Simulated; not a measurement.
**Relaxation: Cs₂KMnF₆**

Input:

```yaml
crystal:
  lattice:
    - [0.170131, 6.167089, 0.028881]
    - [6.13138, 0.170131, -0.062383]
    - [3.196484, 3.14744, -4.44284]
  atoms:
    - { symbol: F, position: [0.20372, 0.226813, 0.563391] }
    - { symbol: F, position: [0.802892, 0.785508, 0.420094] }
    - { symbol: F, position: [0.257037, 0.242146, 0.940869] }
    - { symbol: F, position: [0.218877, 0.794799, 0.998677] }
    - { symbol: F, position: [0.851762, 0.804083, 0.950147] }
    - { symbol: F, position: [0.75597, 0.133622, 0.023957] }
    - { symbol: Cs, position: [0.228366, 0.717521, 0.558886] }
    - { symbol: Cs, position: [0.733484, 0.266757, 0.501734] }
    - { symbol: Mn, position: [0.975066, 0.956781, 0.046983] }
    - { symbol: K, position: [0.529348, 0.491731, 0.979829] }
kpoints:
  mp_grid: { grid: [4, 4, 4], shift: [0.0, 0.0, 0.5] }
magnetization:
  spin_polarized: true
scf:
  occupations: { method: cold, width: 0.0113 }
  lower_state_search: "off"
hamiltonian:
  pseudopotentials: { kind: paw }
  xc: r2scan
  hubbard:
    projectors: all-electron-ortho-atomic
    sites: [{ species: Mn, l: d, u: 7.15, j: 0.48 }]
basis:
  ecutwfc: 500
  fft_grid_basis: typed
relax:
  max_steps: 80
output:
  forces: true
  stress: true
  eigenvalues: true
  populations: true
  elf: true
  write_potential: true
  volumetric_format: npy
  dos:
    e_range: [-12, 8]
    de: 0.05
    projected: { site_lists: { Cs: [Cs], F: [F], K: [K], Mn: [Mn] } }
  write_density: true
  bader: false
checkpoint:
  read: saved_state
```

Run with:

```bash
dft run input.yaml --threads 2 --pin off --max-ram 4096MiB --backend cpu --events-out ev --progress --plain --runs-dir out
```

Origin of the cell: a strained cell with displaced atoms, so it need not be a known compound.

The saved state is a converged single point of the same cell. Its moments changed on the way.

Steps:

```
step  ΔF (meV/atom)  max force component (eV/Å)  SCF iterations  step was
   1            0.0                       7.697               9  accepted
   2         -188.5                       4.509               8  accepted
   3         -257.1                       2.112              10  accepted
   4         -278.2                       0.171               9  accepted
   5         -278.6                       0.131               9  accepted
   6         -279.0                       0.008               7  accepted
   7         -279.0                       0.007               3  accepted
```

Step 1, with forces in eV/Å:

```xyz
10
Lattice="0.170 6.167 0.029 6.131 0.170 -0.062 3.196 3.147 -4.443" Properties=species:S:1:pos:R:3:forces:R:3 pbc="T T T" step=1
F     3.226    3.068   -2.511    0.113    0.203    0.684
F     6.296    6.407   -1.892    0.680    0.652   -7.675
F     4.536    4.588   -4.188    0.435    0.162   -0.880
F     8.103    4.628   -4.480   -2.039    2.621   -0.270
F     8.112    8.380   -4.247   -4.846   -4.142    0.584
F     1.024    4.760   -0.093    3.402   -3.037   -0.386
Cs    6.225    3.289   -2.521   -0.120   -0.095    0.953
Cs    3.364    6.148   -2.225   -0.700    0.292   -0.010
Mn    6.182    6.324   -0.240    2.742    3.501    7.697
K     6.237    6.432   -4.369    0.333   -0.156   -0.697
```

Step 2, with forces in eV/Å:

```xyz
10
Lattice="0.170 6.167 0.029 6.131 0.170 -0.062 3.196 3.147 -4.443" Properties=species:S:1:pos:R:3:forces:R:3 pbc="T T T" step=2
F     3.229    3.085   -2.451   -0.047    0.122   -0.366
F     6.349    6.453   -1.937    0.152    0.271   -3.493
F     4.583    4.604   -4.277   -0.033   -0.267   -0.436
F     8.047    4.650   -4.494   -0.724    0.888   -0.206
F     8.043    8.279   -4.297   -2.157   -1.833   -0.041
F     1.137    4.752   -0.094    1.556   -1.010   -0.135
Cs    6.202    3.267   -2.329   -0.061   -0.003    0.184
Cs    3.225    6.204   -2.240   -0.089    0.123    0.034
Mn    6.194    6.323   -0.184    1.336    1.794    4.509
K     6.297    6.409   -4.462    0.067   -0.086   -0.052
```

Step 3, with forces in eV/Å:

```xyz
10
Lattice="0.170 6.167 0.029 6.131 0.170 -0.062 3.196 3.147 -4.443" Properties=species:S:1:pos:R:3:forces:R:3 pbc="T T T" step=3
F     3.174    3.131   -2.480   -0.053    0.040   -0.043
F     6.274    6.408   -1.934    0.014    0.063   -1.797
F     4.557    4.588   -4.337    0.161    0.054   -0.200
F     8.001    4.640   -4.479   -0.328    0.379   -0.095
F     8.060    8.175   -4.450   -1.139   -1.016   -0.049
F     1.299    4.843   -0.018    0.705   -0.383   -0.076
Cs    6.222    3.251   -2.291   -0.073    0.058    0.087
Cs    3.190    6.265   -2.224    0.009   -0.018    0.015
Mn    6.226    6.350   -0.088    0.695    0.863    2.112
K     6.303    6.375   -4.465    0.009   -0.040    0.045
```

Step 4, with forces in eV/Å:

```xyz
10
Lattice="0.170 6.167 0.029 6.131 0.170 -0.062 3.196 3.147 -4.443" Properties=species:S:1:pos:R:3:forces:R:3 pbc="T T T" step=4
F     3.128    3.172   -2.463    0.009    0.031   -0.141
F     6.254    6.353   -2.002    0.003    0.007    0.171
F     4.559    4.611   -4.424   -0.136   -0.085   -0.023
F     7.969    4.619   -4.527   -0.014    0.046    0.067
F     8.027    8.079   -4.437    0.129    0.090   -0.057
F     1.431    4.945    0.025    0.028   -0.136    0.049
Cs    6.196    3.280   -2.240    0.001   -0.007   -0.019
Cs    3.205    6.254   -2.219   -0.027    0.022    0.023
Mn    6.246    6.368   -0.026    0.002    0.030   -0.074
K     6.290    6.346   -4.454    0.007    0.003    0.003
```

Step 5, with forces in eV/Å:

```xyz
10
Lattice="0.170 6.167 0.029 6.131 0.170 -0.062 3.196 3.147 -4.443" Properties=species:S:1:pos:R:3:forces:R:3 pbc="T T T" step=5
F     3.133    3.183   -2.481   -0.002   -0.002    0.128
F     6.257    6.357   -1.982    0.004    0.003   -0.131
F     4.546    4.595   -4.434    0.121    0.109   -0.007
F     7.975    4.638   -4.505    0.116   -0.120   -0.001
F     8.042    8.096   -4.467   -0.117   -0.108   -0.001
F     1.417    4.905    0.043   -0.104    0.107   -0.002
Cs    6.198    3.275   -2.250   -0.004    0.006   -0.003
Cs    3.193    6.265   -2.210    0.005   -0.001   -0.001
Mn    6.249    6.366   -0.027   -0.017    0.004    0.018
K     6.294    6.345   -4.453   -0.002    0.002    0.001
```

Step 7, with forces in eV/Å:

```xyz
10
Lattice="0.170 6.167 0.029 6.131 0.170 -0.062 3.196 3.147 -4.443" Properties=species:S:1:pos:R:3:forces:R:3 pbc="T T T" step=7
F     3.136    3.180   -2.472   -0.002    0.000   -0.005
F     6.255    6.362   -1.990    0.002    0.000    0.007
F     4.562    4.595   -4.436   -0.003    0.001   -0.002
F     7.986    4.636   -4.500   -0.005    0.006   -0.002
F     8.026    8.094   -4.468    0.002   -0.002    0.003
F     1.406    4.906    0.039    0.002   -0.003    0.002
Cs    6.197    3.277   -2.250    0.000    0.001   -0.001
Cs    3.194    6.265   -2.211    0.001    0.000   -0.001
Mn    6.249    6.366   -0.026   -0.003    0.003    0.000
K     6.294    6.345   -4.452    0.004   -0.006    0.000
```

* Free energy lowered by: 279.0 meV/atom
* Final pressure: 5.53 GPa
* Relaxation steps listed: 7
* Site moments at the end (small spheres, which read low): Mn9 +3.3 μB
* Total moment: 4.00 μB

Caveats: the SCF threshold is looser than advised for a stress; the given cell is far from equilibrium, with atoms too close or a volume far off; the magnetic state was chosen at the start cell and may not be the lowest after relaxing.

The run took 20 min on 2 threads of Arm Neoverse N1, on a shared host, peak memory 1.6 GiB, from a saved density.
